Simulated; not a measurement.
## GdTh3

Method: PBEsol, scalar-relativistic; collinear spin; PAW, 420 eV, 6×6×6 k-mesh, Gaussian smearing of 0.05 eV; PAW files: the program's generated set soft_2.

```
Gd Th
1.0
     5.09961    0.00000    0.00000
     0.00000    5.09961    0.00000
     0.00000    0.00000    5.09961
Gd Th
1 3
Direct
  0.00000 0.00000 0.00000
  0.00000 0.50000 0.50000
  0.50000 0.00000 0.50000
  0.50000 0.50000 0.00000
```

The chain of runs began from a structure of the Materials Project database, expanded in volume; all values here are this work's own. Such entries can be computed or ordered models and not known phases.

Magnetic state: ferromagnetic, site spin moments Gd 7.13 μB.

At this volume the pressure is -4.2 GPa, so the search was stopped short, and this level's equilibrium lies at a smaller volume.

The cell has space group Pm-3m (read at 0.01 Å). In it the stress is -4.16, -4.16, -4.16, 0.00, 0.00, 0.00 GPa and the largest force component 0.000 eV/Å. Each change below starts from this cell, without further relaxation. Stress is in GPa, positive in compression, in the order xx, yy, zz, yz, xz, xy; energies are counted from the cell above and are free energies with the smearing's entropy, which match forces and stress in a metal.

Q: One atom was moved along a Cartesian axis, and these forces appeared. Which atom, and about how far?
```tsv
atom	Fx (eV/Å)	Fy	Fz
Gd1	-0.030	0.000	0.000
Th2	-0.449	0.000	0.000
Th3	0.240	0.000	0.000
Th4	0.240	0.000	0.000
```

A: Atom 2 (Th) is moved by 0.12 Å along x; the energy changes by 27.1 meV per cell.

Q: A single strain component, atoms carried along, gave the stress -5.47, -4.76, -4.76, 0.00, 0.00, 0.00. Which component, and about how large?

A: An engineering strain of 2 % in xx; the energy changes by 79.8 meV per cell.

Without a U the 4f levels of Gd lie too near the Fermi level, so their share of the states there, and what hangs on it, is overstated. These numbers lack spin–orbit coupling. The run wasn't fully tested for a lower electronic state. Site moments are of spin, integrated over atomic spheres. No antiparallel order was tried.

Run times: 3 timed runs behind this (inputs of 4 atoms) took 18 to 24 s of wall time each, on 4 threads (processor not recorded). Launch command: `dft run input.yaml --threads 4 --pin off --max-ram 4096MiB --backend cpu --events-out ev --progress --plain --runs-dir out`. The program was a development build.
